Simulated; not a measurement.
## Cu$_{3}$PdN, first-principles data

Cu$_{3}$PdN:
Space group Pm-3m (No. 221); a = 3.820 Å, b = 3.820 Å, c = 3.820 Å, α = 90.00°, β = 90.00°, γ = 90.00°

```json
[
 {"atom": "Cu", "site": "3d", "symmetry": "4/mm.m", "x": "0.0000", "y": "0.0000", "z": "0.5000"},
 {"atom": "Pd", "site": "1b", "symmetry": "m-3m", "x": "0.5000", "y": "0.5000", "z": "0.5000"},
 {"atom": "N", "site": "1a", "symmetry": "m-3m", "x": "0.0000", "y": "0.0000", "z": "0.0000"}
]
```

Space group Pm-3m (No. 221), anti-perovskite; conventional cell a = 3.8200 Å, b = 3.8200 Å, c = 3.8200 Å, α = 90.00°, β = 90.00°, γ = 90.00°.

Method: PBEsol in a plane-wave PAW code. The cell and atoms are relaxed at this level. Other levels are named where they apply.

### Cell and energy

Volume per atom: 11.15 Å³
Density: 9.27 g/cm³
Formation energy from the elements (no fitted shifts): 6.5 kJ/mol of atoms

### Electronic structure

- Electronic character: metallic (no gap)
- Density of states at the Fermi level: 0.04 states/eV per atom (mean over ±0.08 eV)
- Gap with spin–orbit coupling: none (metallic)

### Mechanics

- Bulk modulus (Birch–Murnaghan fit) = 192 GPa
- Pressure derivative B′ = 5.0
- Elastic constants (relaxed ions, GPa) = C11 = 316, C12 = 129, C44 = 57.2
- Mechanical stability = stable (all eigenvalues of C positive)
- Hill bulk and shear moduli = 191 and 69.7 GPa
- Young's modulus = 186 GPa
- Poisson's ratio = 0.34
- Debye temperature from the elastic constants = 410 K

### Phonons

* **Highest zone-centre frequency**: 617 cm^-1
* **Zone-centre stability**: no imaginary mode at Γ

The first step of the workflow began from a Materials Project structure, measured or hypothetical; the Crystallography Open Database copy checked does not list it. Its standing as an ambient phase is unchecked. The cell was relaxed with PBEsol under the symmetry of its start. The run is not spin-polarised. A small band overlap can be real or an error of a semilocal functional. As this level gives no gap, shear constants depend on the k-mesh and smearing (Fermi–Dirac, 0.1 eV here). As this level gives no gap, phonon frequencies hold no LO–TO term and depend on the k-mesh and smearing (Fermi–Dirac, 0.1 eV here). The references are the lowest solids computed at this level, not always the standard phases (solids in place of the gases). Spin–orbit coupling is left out wherever it is not named.

Potentials: the earlier of the program's two PAW sets. The files were generated under PBE; for other functionals the program regenerates the frozen cores, and for LDA and PBEsol the local potential too.
